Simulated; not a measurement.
**Phonon dispersion of Ta$_{3}$Ru**

Method: DFT PBE, scalar-relativistic, plane waves, PAW. Cutoff 420 eV, 12×12×6 k-points (Γ-centred), Gaussian smearing of 0.10 eV. No spin polarisation. Phonons by linear response, acoustic sum rule imposed.

The cell, relaxed at this level:
```
Ta Ru
1.0
     3.21970    0.00000    0.00000
     0.00000    3.21970    0.00000
     0.00000    0.00000    6.58179
Ta Ru
3 1
Direct
  0.50000 0.50000 0.25727
  0.50000 0.50000 0.74273
  0.00000 0.00000 0.00000
  0.00000 0.00000 0.50000
```

The cell was found from a structure generator's guess, not taken from experiment. In a metal, frequencies and elastic constants depend on the k mesh and the smearing, soft modes and shear constants most. Spin–orbit coupling is left out, which matters for heavy elements. The q mesh is coarse, so values between its points are rough.

Force constants from linear response on a 2×2×1 q mesh.

Question: Is the structure dynamically stable on the q mesh?

Answer: Yes, on this mesh: no mode is imaginary.

Question: Give the frequencies (cm⁻¹) at the zone-boundary points of high symmetry (interpolated where a point lies off the q mesh).

Answer:
```json
{"point": "X", "q": "0.000 0.500 0.000", "frequencies": "113 114 115 119 124 131 154 167 176 181 195 198"}
{"point": "M", "q": "0.500 0.500 0.000", "frequencies": "125 125 131 146 152 152 157 157 157 180 199 199"}
{"point": "Z", "q": "0.000 0.000 0.500", "frequencies": "54 54 78 78 98 120 154 154 166 166 194 206"}
{"point": "R", "q": "0.000 0.500 0.500", "frequencies": "100 114 125 130 131 135 144 157 184 184 188 197"}
{"point": "A", "q": "0.500 0.500 0.500", "frequencies": "129 129 131 135 135 153 157 174 176 176 192 192"}
```

Timing: the PBE phonon run behind this took 2.3 min of wall time on 3 threads of Intel Xeon 6975P-C (Granite Rapids), with a peak memory of 1.4 GiB. Command: `dft run input.yaml --threads 3 --pin off --max-ram 7680MiB --backend cpu --events-out ev --progress --plain --runs-dir out`. The host was shared with other jobs. The program was a development build.
